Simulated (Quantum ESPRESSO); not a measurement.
```xyz
3
Lattice="4.9623 0.0000 0.0000 -2.4812 4.2975 0.0000 0.0000 0.0000 3.0862" Properties=species:S:1:pos:R:3 pbc="T T T"
Hf     2.4812     1.4325     1.5431
Hf     0.0000     2.8650     1.5431
Hf     0.0000     0.0000     0.0000
```
The geometry is a computed Materials Project entry, not a measured one. It is Hf in P6/mmm; whether this form has been observed was not checked. Stability against distortions was not tested. The run has no spin polarisation.

With PBE (a modified build of Quantum ESPRESSO; gradients by PAW reconstruction on its ground state; JTH PAW datasets, 20 Ha):

| quantity | PBE |
|---|---|
| Vzz Hf1 (a.u.) | -0.884 |
| Vzz Hf2 (a.u.) | -0.697 |

Cores are frozen. Hf had no test against all-electron runs. Spin–orbit coupling is left out, a limit on Hf. The run is metallic or nearly gapless at this level (smeared occupations), so gradients converge slowly with the k-mesh.

### Question
What does the LDA, on its own JTH datasets and the same geometry, give?

### Answer
```csv
quantity,LDA,LDA − PBE
Vzz Hf1 (a.u.),-0.918,-0.034
Vzz Hf2 (a.u.),-0.798,-0.101
```
